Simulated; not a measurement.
The relaxed structure here is a generated cell of GeRh3: the first start was made by placing the elements on the sites of a structure type, and the end was not matched to a known phase here, so it may be hypothetical.

The end point of a relaxation of GeRh$_{3}$. Space group P4/mbm (No. 127). Computed with r2SCAN (plane waves to 500 eV, PAW, scalar-relativistic).

Space group P4/mbm (No. 127); a = 5.2195 Å, b = 5.2195 Å, c = 4.0760 Å, α = 90.00°, β = 90.00°, γ = 90.00°

```
atom  site  symmetry       x       y       z
----  ----  --------  ------  ------  ------
Rh      2b     4/m..  0.5000  0.5000  0.5000
Rh      4g      m.2m  0.3117  0.1883  0.0000
Ge      2c      m.mm  0.0000  0.5000  0.5000
```

```json
{
 "volume_per_atom": "13.88 Å³",
 "band_gap": "zero (metallic)",
 "Density of states at the Fermi level": "about 0.59 states/eV/atom (0.05 eV Fermi–Dirac broadening, 7×7×9 k-mesh)",
 "shortest_distances": "Ge–Rh 2.47 Å; Rh–Rh 2.69 Å",
 "k-mesh": "7×7×9"
}
```

Band energies at high-symmetry points (eV from the Fermi level; labels of this space group; no spin-orbit coupling), from −5 eV up to 5.0 eV:

```json
[
 {"point": "Γ", "energies": "-4.83 -4.83 -4.41 -4.23 -4.23 -3.84 -3.71 -3.44 -3.28 -2.58 -2.58 -2.29 -2.06 -2.06 -1.98 -1.29 -1.18 -1.18 -0.99 -0.74 -0.46 -0.08 0.00 0.07 0.56 0.56 0.75 0.75 1.39 2.74 2.74 4.30"},
 {"point": "X", "energies": "-4.33 -4.33 -3.87 -3.87 -3.66 -3.66 -2.61 -2.61 -1.87 -1.87 -1.84 -1.84 -1.36 -1.36 -0.95 -0.95 -0.90 -0.90 -0.60 -0.60 0.09 0.09 0.55 0.55 2.29 2.29 3.75 3.75"},
 {"point": "M", "energies": "-4.62 -4.62 -4.11 -4.11 -4.01 -4.01 -3.35 -3.35 -2.34 -2.34 -2.10 -2.10 -1.97 -1.97 -1.64 -1.64 -1.57 -1.57 -1.51 -1.51 -0.51 -0.51 0.58 0.58 0.81 0.81 4.25 4.25 4.80 4.80"},
 {"point": "Z", "energies": "-4.96 -4.96 -4.91 -4.63 -4.59 -4.59 -3.78 -3.50 -3.47 -3.31 -3.31 -3.20 -2.94 -2.83 -2.83 -2.59 -2.59 -2.30 -2.05 -1.80 -1.66 -1.63 -1.45 -1.39 -1.39 -1.11 -1.02 -1.01 -1.01 0.31 0.58 0.58 1.57 3.02 3.43 3.43"},
 {"point": "R", "energies": "-4.49 -4.49 -3.92 -3.92 -3.87 -3.87 -3.40 -3.40 -3.27 -3.27 -3.24 -3.24 -2.89 -2.89 -2.32 -2.32 -1.79 -1.79 -1.25 -1.25 -1.12 -1.12 -0.66 -0.66 -0.42 -0.42 0.14 0.14 1.65 1.65 3.40 3.40 3.55 3.55"},
 {"point": "A", "energies": "-4.73 -4.73 -4.58 -4.58 -3.89 -3.89 -3.25 -3.25 -3.14 -3.14 -2.55 -2.55 -2.44 -2.44 -2.12 -2.12 -2.01 -2.01 -1.81 -1.81 -1.66 -1.66 -0.88 -0.88 -0.82 -0.82 0.85 0.85 1.58 1.58 1.97 1.97"}
]
```

The calculation was run without spin polarisation, so it does not show whether a magnetic state lies lower.

The run could not lose the symmetry of its start: the end is stationary, and may be a saddle point rather than a minimum.
